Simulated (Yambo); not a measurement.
Yambo run on Rb2O (space group R-3m, No. 166, within 0.06 Å of Fm-3m). The wavefunctions are LDA (pw.x of Quantum ESPRESSO, ONCV potentials, no spin-orbit coupling) ones on a 4×4×4 mesh (12 occupied bands); a = b = c = 4.6265 Å, α = β = γ = 59.79°.

Yambo input:

```
rim_cut
gw0
dyson
el_el_corr
HF_and_locXC
ppa
em1d
RandQpts= 1000000
RandGvec= 1 Ry
EXXRLvcs= 20 Ry
VXCRLvcs= 336 Ry
Chimod= "HARTREE"
% BndsRnXp
 1 | 132 |
%
NGsBlkXp= 7 Ry
% LongDrXp
 1.0 | 1.0 | 1.0 |
%
PPAPntXp= 27.2114 eV
% GbndRnge
 1 | 132 |
%
GTermKind= "BG"
DysSolver= "n"
ExtendOut
% QPkrange
 1 | 1 | 12 | 13 |
 7 | 7 | 12 | 12 |
%
```

k points by index: 1 = Γ, 7 = F.

Resulting energies as the program prints them:

```
#    K-point    Band    Eo [eV]    E [eV]    E-Eo [eV]    Vxc [eV]    Vnlxc [eV]    Sc|Eo [eV]    Sc|E [eV]    dSc/dw|Eo [eV]    Re(Z)    Im(Z)
#
    1    12    -0.854748    -1.477176    -0.622428    -15.95717    -20.61712    3.850045    4.037525    -8.193882    0.768565    -0.001779
    1    13    1.586230    2.230167    0.643937    -7.999119    -3.897080    -3.350384    -3.458102    -4.551268    0.856709    -0.964452E-3
    7    12    0.000000    -0.506795    -0.506795    -17.90921    -22.70686    4.134307    4.290858    -8.402992    0.764053    -0.001652
```
(The two width columns are left out.) Convergence of these settings isn't established.

Geometry relaxed with LDA.

The structure is a Materials Project entry; no match was found in the copy of COD used, and its stability was not checked.
